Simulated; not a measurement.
The relaxed structure here is a generated cell of ZrSe2: the first start was made by a random draw of sites in a space group, and the end was not matched to a known phase here, so it may be hypothetical. Known forms of ZrSe2 include space group No. 164.

A relaxed structure of ZrSe2. Calculation: PBEsol (plane waves to 420 eV, PAW, scalar-relativistic).

```xyz
3
Lattice="-1.7663 1.7663 4.5006 1.7663 -1.7663 4.5006 1.7663 1.7663 -4.5006" Properties=species:S:1:pos:R:3 pbc="T T T"
Se     0.0000     0.0000     7.5971
Se     0.0000     0.0000     1.4042
Zr     0.0000     0.0000     4.5006
```

Problem. Determine the symmetry and give the standard cell with its independent sites.

Solution. Space group I4/mmm (No. 139); a = b = 3.5325 Å, c = 9.0013 Å, α = β = γ = 90.00°

```csv
atom,site,symmetry,x,y,z
Se,4e,4mm,0.0000,0.0000,0.1560
Zr,2b,4/mmm,0.0000,0.0000,0.5000
```

This is the AFLOW prototype AB2_tI6_139_a_e (C11_b, as in Si2Mo).

Problem. Give the shortest distances between elements (the closest pairs, up to four, under 3.6 Å).

Solution. Se–Se 2.81 Å; Se–Zr 2.87 Å; Zr–Zr 3.53 Å.

| Property | Value |
|---|---|
| Volume per atom | 18.72 Å³ |
| Band gap | no gap (metallic) |
| Density of states at the Fermi level | about 0.26 states/eV/atom (0.05 eV Fermi–Dirac broadening, 18×18×18 k-mesh) |

No spin polarisation in the result.

The run could not lose the symmetry of its start, so the end can be a saddle point.
